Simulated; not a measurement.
A starting guess for MoPt$_{2}$:

```xyz
3
Lattice="-1.6928 1.6928 4.1431 1.6928 -1.6928 4.1431 1.6928 1.6928 -4.1431" Properties=species:S:1:pos:R:3 pbc="T T T"
Mo     0.0000     0.0000     0.0000
Pt     0.0000     0.0000     2.7784
Pt     0.0000     0.0000     5.5079
```

Task: What pressure and largest force component does the unnamed program at the PBEsol level (PAW) find here?

Result: -10.1 GPa and 0.21 eV/Å.

Task: Cell and atoms are relaxed under the start's symmetry. What changes?

Result: The volume shrinks by 3.8 % and the energy changes by -21 meV/atom; space group I4/mmm. Structure at the end of this relaxation, on a 14×14×14 k-mesh:
```xyz
3
Lattice="-1.6664 1.6664 4.1113 1.6664 -1.6664 4.1113 1.6664 1.6664 -4.1113" Properties=species:S:1:pos:R:3 pbc="T T T"
Mo     0.0000     0.0000     0.0000
Pt     0.0000     0.0000     2.7448
Pt     0.0000     0.0000     5.4778
```

A made-up cell: these elements were put on the sites of a structure type; neither database checked (COD, Materials Project) lists it. COD files the formula under space group No. 71. Whether it is the stable phase at ambient conditions was not checked. Symmetry was held in the PBEsol relaxation; its stability against distortions is not shown here. No spin polarisation was allowed. Spin–orbit coupling is left out wherever it is not named.

Potentials: the earlier of the program's two PAW sets. The files were generated under PBE; for other functionals the program regenerates the frozen cores, and for LDA and PBEsol the local potential too.
